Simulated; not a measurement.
# Calculated with an electronic-structure code: SrFeO3, settings compared

Input:

```yaml
crystal:
  lattice:
    - [3.9095701, 0.0, 0.0]
    - [0.0, 3.9095701, 0.0]
    - [0.0, 0.0, 3.9095701]
  atoms:
    - { symbol: Fe, position: [0.0, 0.0, 0.0], spin: 2.8 }
    - { symbol: O, position: [0.5, 0.0, 0.0] }
    - { symbol: O, position: [0.0, 0.5, 0.0] }
    - { symbol: O, position: [0.0, 0.0, 0.5] }
    - { symbol: Sr, position: [0.5, 0.5, 0.5] }
kpoints:
  mp_grid: { grid: [5, 5, 5], shift: [0, 0, 0] }
magnetization:
  spin_polarized: true
scf:
  occupations: { method: fermi_dirac, width: 0.0196 }
hamiltonian:
  pseudopotentials: { kind: paw }
  xc: pbesol
basis:
  ecutwfc: 420
output:
  forces: true
  stress: true
  eigenvalues: true
relax:
  max_steps: 40
  cell: {}
```

Run with:

```bash
dft run input.yaml --threads 1 --pin off --max-ram 2560MiB --backend cpu --events-out ev --progress --plain --runs-dir out
```

Origin of the cell: a known structure type with other elements, at an estimated volume, so it need not be a known compound.

Output of this run (shortened):

```
SCF iter   1: F=—  HF=-9626.745000 eV  Δρ=4.71e-2  dr2=2.68e0  dr2_m=3.40e-1  M=3.088 μB ∫|m|=3.231 μB
SCF iter   2: F=—  HF=-9626.411780 eV  Δρ=3.04e-2  dr2=1.25e0  dr2_m=1.81e-1  M=3.096 μB ∫|m|=3.244 μB  defer=30
SCF iter   3: F=—  HF=-9626.126841 eV  Δρ=1.45e-2  dr2=2.13e-1  dr2_m=3.84e-2  M=3.267 μB ∫|m|=3.391 μB  defer=30
SCF iter   4: F=—  HF=-9626.150092 eV  Δρ=2.00e-2  dr2=6.22e-2  dr2_m=1.73e-1  M=3.752 μB ∫|m|=3.794 μB  defer=29
SCF iter   5: F=—  HF=-9626.131034 eV  Δρ=9.94e-3  dr2=2.21e-2  dr2_m=3.28e-2  M=3.759 μB ∫|m|=3.801 μB  defer=29
[… 5 lines left out …]
SCF iter  11: F=—  HF=-9626.126135 eV  Δρ=1.67e-5  dr2=2.88e-7  dr2_m=1.31e-8  M=3.759 μB ∫|m|=3.804 μB  defer=29
SCF iter  12: F=—  HF=-9626.126135 eV  Δρ=2.15e-6  dr2=4.06e-9  dr2_m=7.19e-10  M=3.759 μB ∫|m|=3.804 μB  defer=29
SCF iter  13: F=-9626.126135 eV  HF=-9626.126135 eV  Δρ=2.61e-6  dr2=7.26e-9  dr2_m=4.27e-10  M=3.759 μB ∫|m|=3.804 μB
SCF iter  14: F=-9626.126135 eV  HF=-9626.126135 eV  Δρ=2.08e-7  dr2=1.12e-10  dr2_m=2.79e-12  M=3.759 μB ∫|m|=3.804 μB
SCF iter  15: F=-9626.126135 eV  HF=-9626.126135 eV  Δρ=6.00e-7  dr2=3.63e-10  dr2_m=2.51e-11  M=3.759 μB ∫|m|=3.804 μB
relax step   1: F+E_penalty+E_count = -9626.126135 eV  Δ(F+E_penalty+E_count) = +0.000e0 eV  max|allowed force component| = 0.0 eV/Å  Δτ_max = 0.0000 Å  P = -12.431 GPa  Ω = 59.757 Å³  (15 SC […]
relax step   2: F+E_penalty+E_count = -9626.370087 eV  Δ(F+E_penalty+E_count) = -2.440e-1 eV  max|allowed force component| = 0.0 eV/Å  Δτ_max = 0.0000 Å  P = -6.790 GPa  Ω = 56.124 Å³  energy […]
relax step   3: F+E_penalty+E_count = -9626.405836 eV  Δ(F+E_penalty+E_count) = -3.575e-2 eV  max|allowed force component| = 0.0 eV/Å  Δτ_max = 0.0000 Å  P = +6.082 GPa  Ω = 52.300 Å³  energy […]
relax step   4: F+E_penalty+E_count = -9626.428696 eV  Δ(F+E_penalty+E_count) = -2.286e-2 eV  max|allowed force component| = 0.0 eV/Å  Δτ_max = 0.0000 Å  P = +0.469 GPa  Ω = 53.791 Å³  energy […]
relax step   5: F+E_penalty+E_count = -9626.428303 eV  Δ(F+E_penalty+E_count) = +3.935e-4 eV  max|allowed force component| = 0.0 eV/Å  Δτ_max = 0.0000 Å  P = +0.022 GPa  Ω = 53.919 Å³  energy […]
relax step   6: F+E_penalty+E_count = -9626.412678 eV  Δ(F+E_penalty+E_count) = +1.562e-2 eV  max|allowed force component| = 0.0 eV/Å  Δτ_max = 0.0000 Å  P = -0.466 GPa  Ω = 53.919 Å³  stress off target by 4.66e-1 GPa […]
relax step   7: F+E_penalty+E_count = -9626.413523 eV  Δ(F+E_penalty+E_count) = -8.443e-4 eV  max|allowed force component| = 0.0 eV/Å  Δτ_max = 0.0000 Å  P = +0.004 GPa  Ω = 53.785 Å³  energy […]
relax step   8: F+E_penalty+E_count = -9626.412909 eV  Δ(F+E_penalty+E_count) = +6.140e-4 eV  max|allowed force component| = 0.0 eV/Å  Δτ_max = 0.0000 Å  P = -0.008 GPa  Ω = 53.785 Å³  stress off target by 7.55e-3 GPa […]
SCF 8 converged in 7 iterations: F = -9626.412909 eV  dr2 = 7.82e-12
basis re-selected at this cell: Δ(F+E_penalty+E_count) = +6.140e-4 eV, ΔP = -0.011 GPa vs the last step (what re-selecting the basis moved, of the pressure what is left beyond the Pulay corre […]
SCF converged after 7 iterations
Magnetization: 3.0880 μB (23.5440 up, 20.4560 down)
Absolute magnetization: 3.2072 μB (∫|ρ↑−ρ↓|, with the PAW one-centre terms)
Spin contamination: 0.0472 ħ² per cell (⟨S²⟩ above its minimum at these occupations)
Per-site moments (μB) at R_I (Å): [(2.396454, 0.778541), (0.125067, 0.778541), (0.125067, 0.778541), (0.125067, 0.778541), (0.011533, 1.101023)]
Free energy (F): -9626.412909 eV
Harris-Foulkes:  -9626.412909 eV  (|F-HF|=7.28e-12)
Internal energy: -9626.409042 eV  (E = F + TS)
E sigma→0 (E₀):  -9626.410975 eV
Entropy (-TS):   -0.003866 eV (-0.773 meV/atom)
Fermi energy:    11.752101 eV
--- Per-component energies (eV) ---
  E_band       = -327.434578
  E_kinetic    = 1117.040588
  E_local      = -4268.983886  (includes V_loc(G=0)·N_el)
  E_nonlocal   = 565.499518
  E_hartree    = 1645.253269
  E_xc         = -508.789620
  E_vxc        = -595.479655  (∫ρ·V_xc dr)
  E_paw        = -4430.948114  (= ΣΔE_a)
  E_vpaw       = -436.025828  (= ΣTr[D̂ρ^β])
  E_aug_tail   = 0.008280  (compensation charges beyond the density's cutoff)
  E_ewald      = -3745.908491
  E_core_change = 0.419413  (= ΣΔE_core)
  E_smearing   = -0.003866  (= −TS)
  Σ components = -9626.412909   (vs F -9626.412909, Δ=0.00e0)
--- Forces (eV/Å), atoms counted from 1 ---
  atom   1  Fe    -0.000000     0.000000    -0.000000
  atom   2  O      0.000000     0.000000     0.000000
  atom   3  O      0.000000     0.000000    -0.000000
  atom   4  O      0.000000    -0.000000    -0.000000
  atom   5  Sr    -0.000000     0.000000     0.000000
  max |Σ_I F_I| component: 0.0 eV/Å
--- Stress (GPa, compression-positive) ---
       -0.007546       0.000000       0.000000
        0.000000      -0.007546       0.000000
        0.000000       0.000000      -0.007546
  P = ⅓ Tr σ = -0.0075 GPa (-0.075 kbar)
--- Relaxed structure (6 steps of the walk, 6 accepted, 2 SCFs on fresh bases) ---
  F+E_penalty+E_count = -9626.412909 eV   max|allowed force component| = 0.0 eV/Å   (the final SCF, on the basis selected at the relaxed cell)
  cell:  # Å, volume = 53.7851 Å³
    - [3.774742, 0.0, 0.0]
    - [0.0, 3.774742, 0.0]
    - [0.0, 0.0, 3.774742]
  atoms:
    - { symbol: Fe, position: [0.0, 0.0, 0.0] }
    - { symbol: O, position: [0.5, 0.0, 0.0] }
    - { symbol: O, position: [0.0, 0.5, 0.0] }
    - { symbol: O, position: [0.0, 0.0, 0.5] }
    - { symbol: Sr, position: [0.5, 0.5, 0.5] }
```

The same input was run again with these changes:

1. `kpoints.mp_grid.grid` [5, 5, 5] → [2, 2, 2]
2. `kpoints.mp_grid.grid` [5, 5, 5] → [6, 6, 6]; `scf.occupations.method` fermi_dirac → methfessel_paxton; `scf.occupations.width` 0.0196 → 0.01
3. `kpoints.mp_grid.grid` [5, 5, 5] → [6, 6, 6]; `basis.ecutwfc` 420 → "400 eV"
4. `crystal.lattice` scaled; `scf.max_iter` default → 100

```csv
run,end,SCF iterations,volume (Å³/atom),max force component (eV/Å),moment (μB),ΔE(σ→0) (meV/atom)
base,converged,74,10.76,0.000,3.09,0
1,converged,69,11.12,0.000,4.00,93.01
2,converged,65,10.74,0.000,3.02,4.01
3,converged,96,10.74,0.000,3.04,10.00
4,converged,145,10.76,0.000,3.09,–
```

Energies are compared only where functional, datasets, charge and starting cell are the same.


Not properties of the system: run 1 (too coarse or loose: `kpoints.mp_grid.grid` = [2, 2, 2]).

Caveats of the base run: one start, so the magnetic state may not be the lowest; the k mesh is coarse if the cell is a metal; the relaxation held the start's symmetry, so the end may be a saddle point.

Run 3: the cutoff lies below the datasets' advice.

The base run ran for 25 s on 1 thread of Arm Neoverse V1, on a shared host, peak memory 0.32 GiB, from the program's own first density.
